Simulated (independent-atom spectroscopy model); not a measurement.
# Microprobe k-ratios of CsRb₂VF₆

Material: CsRb₂VF₆, density 3.619 g/cm³ (from a DFT-relaxed cell). k-ratios are calculated against notional pure-element standards by Monte Carlo with 8000 tracks; absorption is included, secondary fluorescence is not, and H to Be give no line. Absorption of lines under 1 keV comes from tables that are poor there, so their k-ratios are uncertain by tens of per cent; lines near an edge of the matrix are ill-defined too.

Beam 15 keV at normal incidence, take-off angle 40°.

```
 line  mass share (%)  k-ratio  k / mass fraction  escaping fraction  mean depth (nm)
Cs Lα            28.4    0.245               0.86               0.92              420
Rb Lα            36.5    0.280               0.77               0.64              490
 V Kα            10.9    0.108               0.99               0.95              410
 F Kα            24.3   0.0849               0.35               0.22              530
```

Run: 0.75 s of CPU time on 1 thread of Intel(R) Xeon(R) Processor @ 2.60GHz (shared host), peak memory 0.87 GiB. The time includes the standards where they had not yet been cached.
